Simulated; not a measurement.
## Sn2Ge and its competing phases

Method: DFT PBE, scalar-relativistic, plane waves, PAW. Settings: cutoff 420 eV, Γ-centred meshes spaced at most about 0.3 Å⁻¹, and about 0.25 Å⁻¹ or finer for metals (2π included), Gaussian smearing. No spin polarisation.

Formation energies are uncorrected and refer to the elements' standard structures at the same level. The references include grey tin.

Temperature and zero-point effects are left out.

The competitors are the elements and 3 reference phases of this chemical system (from databases or known types: Sn3Ge, SnGe, SnGe2), relaxed at the same level; other known phases may be missing.

The candidate was reached from: Sn and Ge ordered on diamond sites.

```
Sn Ge
1.0
     4.49931    0.00000    0.00000
    -2.24965    3.89652    0.00000
     0.00000    0.00000   11.06314
Sn Ge
4 2
Direct
  0.00000 0.00000 0.36929
  0.33333 0.66667 0.04899
  0.66667 0.33333 0.95102
  0.00000 0.00000 0.63071
  0.66667 0.33333 0.70815
  0.33333 0.66667 0.29185
```

Q: Into what would it decompose?

A: Its formation energy is 0.041 eV/atom. The lowest competing mixture at this composition is this:

| phase | space group | source | share of atoms | ΔE_f (eV/atom) |
| --- | --- | --- | --- | --- |
| Sn | - | element | 0.6667 | 0.000 |
| Ge | - | element | 0.3333 | -0.0032 |

The lowest database cell of Ge (-0.0032) lies slightly below the reference, hence the non-zero entry.

The mixture lies at -0.001 eV/atom, and the candidate lies 42 meV/atom above it. The candidate matches no cell in the subsets of the Crystallography Open Database and the Materials Project at hand. That margin is within the range where metastable phases are often made. Whether it is a true minimum wasn't tested by phonons.
